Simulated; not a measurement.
The calculation used an electronic-structure code, DFT PBE, scalar-relativistic, plane waves, PAW. The screen uses 420 eV, coarse Γ-centred meshes (up to 0.6 Å⁻¹ on the start cell), Gaussian smearing of 0.15 eV, tolerances of 0.08 eV/Å and 0.8 GPa and 16 steps at most, with the symmetry of each start kept. Magnetic atoms start with parallel moments. Energies are free energies per atom, good to about 0.1 eV/atom between metallic cells, end volumes are rough, and groups of ends are read at 0.1 Å.

Two unrelaxed guesses for Fe₂GeO₃:

A.

Space group Cmmm (No. 65). a = 4.595 Å, b = 8.300 Å, c = 3.835 Å, α = 90.00°, β = 90.00°, γ = 90.00°
```tsv
atom	site	symmetry	x	y	z
Fe	4f	..2/m	0.7500	0.2500	0.5000
Ge	2a	mmm	0.0000	0.0000	0.0000
O	2c	mmm	0.5000	0.0000	0.5000
O	4i	m2m	0.0000	0.3321	0.0000
```

B.

Space group P-3m1 (No. 164). a = 4.261 Å, b = 4.261 Å, c = 4.490 Å, α = 90.00°, β = 90.00°, γ = 120.00°
```json
{"atom": "Fe", "site": "2d", "symmetry": "3m.", "x": "0.3333", "y": "0.6667", "z": "0.4213"}
{"atom": "Ge", "site": "1a", "symmetry": "-3m.", "x": "0.0000", "y": "0.0000", "z": "0.0000"}
{"atom": "O", "site": "3e", "symmetry": ".2/m.", "x": "0.5000", "y": "0.0000", "z": "0.0000"}
```

Question: Which is lower as given, and which after relaxing?

Answer: As given, A is lower by 0.43 eV/atom. Relaxed, B is lower by 0.29 eV/atom, so the order turns round. A goes from Cmmm at 12.2 Å³/atom to Cmmm at 12.2 Å³/atom and gains 0.48 eV/atom. B goes from P-3m1 at 11.8 Å³/atom to P6/mmm at 11.6 Å³/atom and gains 1.20 eV/atom. The closest pair in A goes from Fe–Fe at 2.30 Å to Fe–O at 2.02 Å. The closest pair in B goes from Ge–O and O–O at 2.13 Å to Fe–O at 2.10 Å. At the end: counting O atoms around Fe and Ge (those within 1.25 times the shortest such distance or 1.15 times the sum of covalent radii; the shortest distance is added where it is long for a bond), A has Fe 4, Ge 2 and B has Fe 6, Ge 6 from 2.6 Å.

No Hubbard U is applied to the 3d shell of Fe. Other magnetic orders may lie lower.

Timing: of two of the runs behind this (PBE cell relaxation; inputs of 6 atoms), the shorter took 38 s of wall time and the longer 56 s, on one thread of AMD EPYC 7R13 (Zen 3). Launch command: `dft run input.yaml --threads 1 --pin off --max-ram 2560MiB --backend cpu --events-out ev --progress --plain --runs-dir out`. The hosts were shared, and the program was a development build.
